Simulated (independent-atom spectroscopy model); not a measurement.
## Mo₃Se₂S₂: ion backscattering

Material: Mo₃Se₂S₂, density 5.936 g/cm³ (from a DFT-relaxed cell). Calculated for a thin film: kinematic factor at the mean atomic weight, Rutherford cross section in the laboratory frame with L'Ecuyer screening, area = atoms × cross section. Energy loss, isotope splitting and nuclear resonances are left out, resolution is ideal, and atoms about as light as the ion give no peak.

Conditions: 0.3 MeV ¹H ions, scattering angle 165°.

```
energy (keV)  assignment  relative intensity  kinematic factor  cross section (b/sr)
       265.1           S                 9.8            0.8838                  3.78
       285.3          Se                43.9            0.9511                  16.9
       287.9          Mo               100.0            0.9596                  25.6
```
